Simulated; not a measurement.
Consider the following.

Te2Mo:
```cif
data_Mo4Te8
_chemical_formula_sum 'Mo4 Te8'
_space_group_name_H-M_alt 'Fm-3m'
_space_group_IT_number 225
_space_group_name_Hall '-F 4 2 3'
_cell_length_a 6.65473
_cell_length_b 6.65473
_cell_length_c 6.65473
_cell_angle_alpha 90.000
_cell_angle_beta 90.000
_cell_angle_gamma 90.000
loop_
_atom_site_label
_atom_site_type_symbol
_atom_site_symmetry_multiplicity
_atom_site_Wyckoff_symbol
_atom_site_fract_x
_atom_site_fract_y
_atom_site_fract_z
_atom_site_occupancy
Mo1 Mo 4 a 0.00000 0.00000 0.00000 1
Te1 Te 8 c 0.25000 0.25000 0.25000 1
```
(The calculation used a cell of 3 atoms; values per cell refer to that cell.)

This is the PBE-relaxed structure.

Question: All from DFT-PBE with PAW potentials, unless another level is named. Predict the electronic character.

Answer: metallic (no gap).

Question: What about the formation energy from the elements (no fitted shifts)?

Answer: 0.25 eV/atom.

Question: Give the density of states at the Fermi level.

Answer: 1.6 states/eV per atom (mean over ±0.08 eV).

The cell is a constructed one: a structure type filled with these elements; neither database checked (COD, Materials Project) lists it. It is not the phase usual at ambient conditions (space group No. 194). The cell was relaxed with PBE under the symmetry of its start; whether a distortion lowers the energy is not shown. No spin polarisation was allowed. The references are the lowest solids computed at this level, not always the standard phases. Scalar-relativistic: spin–orbit coupling is off unless named, which matters more the heavier the elements.

Potentials: the later of the program's two PAW sets.
